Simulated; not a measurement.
A run. Input:

Input:
```yaml
crystal:
  lattice:
    - [3.590309668, 0.0, 0.0]
    - [0.0, 3.590309668, 0.0]
    - [0.0, 0.0, 7.5635045954]
  atoms:
    - { symbol: Ca, position: [0.5, 0.0, 0.6485033409] }
    - { symbol: Ca, position: [0.0, 0.5, 0.3514966591] }
    - { symbol: Ga, position: [0.0, 0.5, 0.9167312126] }
    - { symbol: Ga, position: [0.5, 0.0, 0.0832687874] }
    - { symbol: N, position: [0.0, 0.5, 0.6704986362] }
    - { symbol: N, position: [0.5, 0.0, 0.3295013638] }
kpoints:
  mp_grid: { grid: [11, 11, 6] }
basis: { xc_grid: 2 }
hamiltonian:
  xc: pbe
  pseudopotentials: { kind: paw }
scf:
  occupations: { method: gaussian, width: 0.05 }
checkpoint: { read: metal.run }
output: { bader: true, populations: true }
```

Output (shortened):

```
Pseudopotential: Ca, paw, valence charge 10
Pseudopotential: Ga, paw, valence charge 13
Pseudopotential: N, paw, valence charge 5
Functional definition: PBE
Crystal: 6 atoms, lattice volume = 97.496 Å³
Basis set: ecut = 420 eV, 1869 PW (Γ), exchange–correlation on 48×48×108 points (8 copies of the dense FFT grid, shifted against one another)
Bands: 40, of which v1, the nominal top of the filled ones, is band 28 counted from 1 (27 counted from 0)
Symmetry: 16 space group operations
Space group: P4/nmm (ITA 129), of the structure as read, at distance tolerance 4.6e-5 Å
k-points: 84 of 726
Stability of the state it starts from, as read at its close in the unpolarized treatment …
iter 1 solved again at ethr=1.33e-6 eV; its pass at ethr=3.10e-3 eV (dr2=7.45e-4 eV) is discarded
SCF iter   1: F=—  HF=-11972.018221 eV  |F-HF|=—  |Δ(HF+E_count)|=         —  Δρ=1.07e-6  dr2=5.46e-10  ethr=1.33e-6  ⟨swp⟩=2.8  Hψ=24230  notcnv=0
preconditioner: auto → Kerker (q_TF=auto, 2.487 Å⁻¹)
SCF iter   2: F=—  HF=-11972.018223 eV  |F-HF|=—  |Δ(HF+E_count)|=   2.21e-6  Δρ=5.07e-7  dr2=1.50e-10  ethr=1.00e-12  ⟨swp⟩=6.8  Hψ=13946  notcnv=0
SCF iter   3: F=-11972.018223 eV  HF=-11972.018223 eV  |F-HF|=2.36e-11  |Δ(HF+E_count)|=  3.64e-12  Δρ=3.63e-7  dr2=8.86e-11  ethr=1.00e-12  ⟨swp⟩=1.0  Hψ=7059  notcnv=0
SCF 1 converged in 3 iterations: F = -11972.018223 eV  dr2 = 8.86e-11
SCF converged after 3 iterations
Free energy (F): -11972.018223 eV
Harris-Foulkes:  -11972.018223 eV  (|F-HF|=2.36e-11)
Internal energy: -11972.015465 eV  (E = F + TS)
E sigma→0 (E₀):  -11972.016844 eV
Entropy (-TS):   -0.002758 eV (-0.460 meV/atom)
Fermi energy:    9.064680 eV
--- Per-component energies (eV) ---
  E_band       = -288.153546
  E_kinetic    = 1047.651555
  E_local      = -5505.012726  (includes V_loc(G=0)·N_el)
  E_nonlocal   = 1065.349637
  E_hartree    = 2350.411769
  E_xc         = -535.308826
  E_vxc        = -614.227374  (∫ρ·V_xc dr)
  E_paw        = -5944.565415  (= ΣΔE_a)
  E_vpaw       = -982.737947  (= ΣTr[D̂ρ^β])
  E_aug_tail   = -0.000010  (compensation charges beyond the density's cutoff)
  E_ewald      = -4450.541450
  E_smearing   = -0.002758  (= −TS)
  E_closure    =  0.000000  (closes the sum)
  Σ components = -11972.018223   (vs F -11972.018223, Δ=0.00e0)
  [band-id]    e_kinetic+e_local+e_nonlocal+2·e_hartree+e_vxc+e_vpaw+e_augmentation_tail = -288.153327   (vs E_band -288.153546, Δ=2.19e-4)
--- Band table (eV; the first three rows and the last of 84) ---
  k-point 0: bands = ["-30.4901", "-30.4270", "-11.7811", "-11.5544", "-11.4745", "-11.4745", "-11.3441", "-11.3441", "-6.0198", "-6.0110", "-5.7015", "-5.6854", "-5.4916", "-5.4916", "-5.4848", "-5.4114", "-5.4023", "-5.4023", "-3.9717", "-3.6233", "0.7428", …
  k-point 1: bands = ["-30.4901", "-30.4270", "-11.7802", "-11.5561", "-11.4745", "-11.4745", "-11.3441", "-11.3441", "-6.0303", "-5.9936", "-5.7015", "-5.6854", "-5.4916", "-5.4916", "-5.4848", "-5.4114", "-5.4023", "-5.4023", "-3.9532", "-3.6471", "0.7127", …
  k-point 2: bands = ["-30.4901", "-30.4270", "-11.7783", "-11.5594", "-11.4746", "-11.4746", "-11.3440", "-11.3440", "-6.0366", "-5.9735", "-5.7015", "-5.6854", "-5.4917", "-5.4917", "-5.4848", "-5.4114", "-5.4022", "-5.4022", "-3.9027", "-3.7080", "0.6540", …
  k-point 83: bands = ["-30.4268", "-30.4255", "-11.7037", "-11.6900", "-11.6254", "-11.6069", "-11.4881", "-11.4841", "-5.9625", "-5.9611", "-5.6145", "-5.6073", "-5.5306", "-5.5178", "-5.5090", "-5.5070", "-5.4100", "-5.4090", "-3.4143", "-3.4110", …
--- Löwdin populations: 6 sites ---
  site symbol       q [e]
     0     Ca      8.3202
     1     Ca      8.3202
     2     Ga     13.1002
     3     Ga     13.1002
     4      N      6.2602
     5      N      6.2602
  spilling = 0.011407 (of n_electrons = 56.000000)
--- Bader charges: 6 sites ---
  site symbol  charge [e]  shift [e]
     0     Ca      1.4207     0.0001
     1     Ca      1.4207     0.0001
     2     Ga      0.2735     0.0045
     3     Ga      0.2735     0.0045
     4      N     -1.6942     0.0043
     5      N     -1.6942     0.0043
  shift: an alarm, by how much a part of what the PAW files miss would move the charge. Where it is large, compare
  with a run on PAW files of another source; a small one proves nothing
  estimated error of the sums over rays = 4.1e-4 e
```

Cost: roughly 2.1 core-minutes on shared cores.

The first step of the workflow began from a Materials Project structure, measured or hypothetical; the Crystallography Open Database files this formula in space group No. 129, but the cells were not matched. Whether it is the stable phase at ambient conditions was not checked. The cell was relaxed with PBE under the symmetry of its start; of distortions, only those at the zone centre were tested. Scalar-relativistic: spin–orbit coupling is off unless named, which matters more the heavier the elements.

Potentials: the later of the program's two PAW sets.

The program is a plane-wave DFT code.
